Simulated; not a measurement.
## Settings compared: YbGa3Cu

The command:

```bash
dft run input.yaml --threads 1 --pin off --max-ram 2560MiB --backend cpu --events-out ev --progress --plain --runs-dir out
```

Input:

```yaml
crystal:
  lattice:
    - [0.0, 3.987704, 0.0]
    - [3.987704, 0.0, 0.0]
    - [1.993852, 1.993852, -5.079197]
  atoms:
    - { symbol: Yb, position: [0.1483, 0.1483, 0.7034] }
    - { symbol: Cu, position: [0.52047, 0.52047, 0.95906] }
    - { symbol: Ga, position: [0.89813, 0.39813, 0.20374] }
    - { symbol: Ga, position: [0.39813, 0.89813, 0.20374] }
    - { symbol: Ga, position: [0.74362, 0.74362, 0.51276] }
  symmetry: { tolerance: 0.0003 }
kpoints:
  mp_grid: { grid: [5, 5, 5], shift: [0, 0, 0] }
magnetization:
  spin_polarized: false
scf:
  occupations: { method: fermi_dirac }
hamiltonian:
  pseudopotentials: { kind: paw }
  xc: pbe
basis:
  ecutwfc: 420
output:
  forces: true
  stress: true
  eigenvalues: true
```

Origin of the cell: a known structure type with other elements, at an estimated volume, so it need not be a known compound.

The smearing width isn't typed, so it takes its default of 0.1 eV.

Output of this run (shortened):

```
Pseudopotentials: kind: paw
Pseudopotential: Yb, paw, valence charge 24, recommended cutoff 420 eV (normal), Yb.paw
Pseudopotential: Cu, paw, valence charge 19, recommended cutoff 420 eV (normal), Cu.paw
Pseudopotential: Ga, paw, valence charge 13, recommended cutoff 420 eV (normal), Ga.paw
Functional definition: PBE
  exchange = pbe_x(kappa = kappa, mu = beta*pi^2/3)
  correlation = pbe_c(beta = beta)
Crystal: 5 atoms, lattice volume = 80.768 Å³
Basis set: ecut = 420 eV, 1589 PW (Γ), exchange–correlation on 54×54×80 points (8 copies of the dense FFT grid, shifted against one another)
Bands: 50, of which v1, the nominal top of the filled ones, is band 41 counted from 1 (40 counted from 0)
Symmetry: 8 space group operations
Space group: I4mm (ITA 107), of the structure as read, at distance tolerance 1.3e-3 Å
[… 7 lines left out …]
Initial density: superposition of atomic densities (neutral atoms: chi_scale 0, normalization atom), corrected by the library's trained network
Functional: x = pbe(κ = 0.804, μ = 0.219515), c = pbe(β = 0.066725)
SCF iter   1: F=—  HF=-31770.875118 eV  Δρ=5.82e-3  dr2=2.51e-2  defer=7
SCF iter   2: F=—  HF=-31770.873078 eV  Δρ=2.40e-3  dr2=4.62e-3  defer=10
SCF iter   3: F=—  HF=-31770.872737 eV  Δρ=8.81e-4  dr2=7.65e-4  defer=10
SCF iter   4: F=—  HF=-31770.872661 eV  Δρ=2.29e-4  dr2=5.75e-5  defer=10
SCF iter   5: F=—  HF=-31770.872679 eV  Δρ=1.16e-4  dr2=1.51e-5  defer=10
SCF iter   6: F=—  HF=-31770.872678 eV  Δρ=6.63e-5  dr2=4.52e-6  defer=10
SCF iter   7: F=—  HF=-31770.872676 eV  Δρ=3.01e-5  dr2=1.21e-6  defer=10
SCF iter   8: F=—  HF=-31770.872675 eV  Δρ=1.00e-5  dr2=1.83e-7  defer=10
SCF iter   9: F=-31770.872675 eV  HF=-31770.872675 eV  Δρ=2.70e-6  dr2=6.54e-9
SCF 1 converged in 9 iterations: F = -31770.872675 eV  dr2 = 6.54e-9
SCF converged after 9 iterations
Free energy (F): -31770.872675 eV
Harris-Foulkes:  -31770.872675 eV  (|F-HF|=1.21e-8)
Internal energy: -31770.746650 eV  (E = F + TS)
E sigma→0 (E₀):  -31770.809663 eV
Entropy (-TS):   -0.126025 eV (-25.205 meV/atom)
Fermi energy:    14.481994 eV
--- Per-component energies (eV) ---
  E_band       = -253.695629
  E_kinetic    = 1016.828187
  E_local      = -14990.877687  (includes V_loc(G=0)·N_el)
  E_nonlocal   = 2191.050015
  E_hartree    = 6786.162008
  E_xc         = -470.360717
  E_vxc        = -506.453065  (∫ρ·V_xc dr)
  E_paw        = -14964.585451  (= ΣΔE_a)
  E_vpaw       = -1536.565172  (= ΣTr[D̂ρ^β])
  E_aug_tail   = -0.000048  (compensation charges beyond the density's cutoff)
  E_ewald      = -11338.962956
  E_smearing   = -0.126025  (= −TS)
  Σ components = -31770.872675   (vs F -31770.872675, Δ=0.00e0)
--- Forces (eV/Å), atoms counted from 1 ---
  atom   1  Yb     0.000000     0.000000    -0.108024
  atom   2  Cu    -0.000000    -0.000000     0.300175
  atom   3  Ga     0.000000     0.000000    -0.072651
  atom   4  Ga    -0.000000     0.000000    -0.072651
  atom   5  Ga     0.000000    -0.000000    -0.046870
  max |Σ_I F_I| component: 2.20e-5 eV/Å
--- Stress (GPa, compression-positive) ---
       13.353503       0.000000      -0.000000
        0.000000      13.353503       0.000000
       -0.000000       0.000000      12.565952
  P = ⅓ Tr σ = 13.0910 GPa (130.910 kbar)
```

The same input was run again with these changes:

1. `scf.occupations.method` fermi_dirac → cold; `scf.occupations.width` default → 0.005; `scf.initial_density.chi_scale` default → 0.1
2. `scf.occupations.method` fermi_dirac → tetrahedron_uncorrected; `basis.ecutwfc` 420 → "51.4 Ry"
3. `basis.ecutwfc` 420 → "800 eV"
4. `kpoints.mp_grid.grid` [5, 5, 5] → [6, 6, 6]

```
 run        end  SCF iterations  P (GPa)  max force component (eV/Å)  moment (μB)  ΔE(σ→0) (meV/atom)
base  converged               9    13.09                       0.300            –                   0
   1  converged              14    13.04                       0.288            –               -1.59
   2  converged              17    13.11                       0.322            –               28.57
   3  converged               9    13.09                       0.300            –               -1.88
   4  converged               9    13.07                       0.317            –               -6.26
```

Energies are compared only where functional, datasets, charge and starting cell are the same.

Caveats of the base run: f shells without a U or exact exchange are poorly placed; no spin polarisation, so a magnetic state may lie lower; no spin-orbit coupling, though heavy elements are present; the k mesh is coarse if the cell is a metal.

Time of the base run: 17 s on 1 thread of Intel(R) Xeon(R) Platinum 8259CL CPU @ 2.50GHz (Skylake/Cascade Lake), on a shared host, peak memory 0.45 GiB, from the program's own first density.
